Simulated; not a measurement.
## fluorite-structured AcCl2

Computed with an electronic-structure code (plane waves, PAW, 600 eV cutoff): PBE, scalar-relativistic, no spin polarisation, Γ-centred 8×8×8 mesh, 0.05 eV Gaussian smearing; PAW files: the program's generated set soft_2.

```xyz
3
Lattice="0.0000 3.5625 3.5625 3.5625 0.0000 3.5625 3.5625 3.5625 0.0000" Properties=species:S:1:pos:R:3 pbc="T T T"
Ac    0.0000    0.0000    0.0000
Cl    1.7813    1.7813    1.7813
Cl    5.3438    5.3438    5.3438
```

This is a trial structure made by placing the elements on a prototype's sites, so it needn't be the stable form.

Cell and atoms are those of this level's equilibrium.

The cell has space group Fm-3m (read at 0.01 Å). In it the stress is 0.00, 0.00, 0.00, 0.00, 0.00, 0.00 GPa and the largest force component 0.000 eV/Å. Each change below starts from this cell, without further relaxation. Stress is in GPa, positive in compression, in the order xx, yy, zz, yz, xz, xy; energies are counted from the cell above and are free energies with the smearing's entropy, which match forces and stress in a metal.

Question: What happens when atom 3 (Cl) is moved by 0.08 Å along z?

Answer: The energy changes by 8.7 meV per cell, and the force on it along the shift is -0.218 eV/Å (−F/u = 2.73 eV/Å²). Stress: 0.09, 0.09, -0.02, 0.00, 0.00, 0.63.
```
atom  Fx (eV/Å)     Fy      Fz
 Ac1      0.000  0.000   0.121
 Cl2      0.000  0.000   0.097
 Cl3      0.000  0.000  -0.218
```
In a harmonic crystal the energy would rise by −½F·u = ½ × 2.73 × 0.08² eV = 8.7 meV, which matches.

Question: One atom was moved along a Cartesian axis, and these forces appeared. Which atom, and about how far?
| atom | Fx (eV/Å) | Fy | Fz |
| --- | --- | --- | --- |
| Ac1 | 0.000 | 0.000 | 0.030 |
| Cl2 | 0.000 | 0.000 | 0.024 |
| Cl3 | 0.000 | 0.000 | -0.055 |

Answer: Atom 3 (Cl) is moved by 0.02 Å along z; the energy changes by 0.5 meV per cell.

Question: What stress follows from an engineering strain of 2 % in xz, atoms carried along?

Answer: 0.03, 0.04, 0.03, 0.00, -0.48, 0.00 GPa; the energy changes by 2.7 meV per cell.
| atom | Fx (eV/Å) | Fy | Fz |
| --- | --- | --- | --- |
| Ac1 | 0.000 | 0.000 | 0.000 |
| Cl2 | 0.000 | -0.089 | 0.000 |
| Cl3 | 0.000 | 0.089 | 0.000 |
The change of the stress over the strain gives a clamped-atom stiffness of about 24 GPa for this component.
In a harmonic crystal the energy would rise by V(½Cε² − σ₀ε), with σ₀ the stress of the unstrained cell, = 2.7 meV, which matches.

Question: A single strain component, atoms carried along, gave the stress -1.46, -1.46, -0.83, 0.00, 0.00, 0.00. Which component, and about how large?

Answer: An engineering strain of 3 % in zz; the energy changes by 7.3 meV per cell.

Question: All atoms and the cell are disturbed at random:
```
CELL_PARAMETERS angstrom
0.06420 3.55617 3.54806
3.63454 0.02484 3.58743
3.62674 3.58773 0.03264
ATOMIC_POSITIONS crystal
Ac 0.00211 0.99494 0.00409
Cl 0.25498 0.26980 0.23691
Cl 0.74291 0.73526 0.75900
```
Give the energy change, the stress and the forces.

Answer: 44.2 meV per cell; stress 0.21, -0.02, -0.19, -0.24, -0.15, -1.61 GPa.
| atom | Fx (eV/Å) | Fy | Fz |
| --- | --- | --- | --- |
| Ac1 | 0.064 | -0.109 | 0.054 |
| Cl2 | -0.119 | 0.062 | -0.422 |
| Cl3 | 0.055 | 0.047 | 0.367 |

Question: All atoms and the cell are disturbed at random:
```xyz
3
Lattice="-0.0311 3.5824 3.5822 3.5040 -0.0276 3.5787 3.4924 3.5673 -0.0160" Properties=species:S:1:pos:R:3 pbc="T T T"
Ac    0.0173   -0.0088   -0.0743
Cl    1.7246    1.8074    1.7897
Cl    5.2233    5.3234    5.4295
```
Give the energy change, the stress and the forces.

Answer: 29.6 meV per cell; stress -0.04, 0.37, 0.23, 0.24, -0.28, 0.80 GPa.
| atom | Fx (eV/Å) | Fy | Fz |
| --- | --- | --- | --- |
| Ac1 | -0.093 | 0.043 | 0.347 |
| Cl2 | 0.094 | -0.104 | 0.012 |
| Cl3 | 0.000 | 0.060 | -0.359 |

Scalar-relativistic only: spin–orbit splittings of the heavy atoms' levels are missing. The cell is a metal with an odd number of electrons, and spin polarisation wasn't tried.

Cost: 7 timed runs behind this (PBE single point; inputs of 3 atoms) needed 3 to 19 s of wall time each (median 7 s), on 2 threads (processor not recorded). The program was a development build.
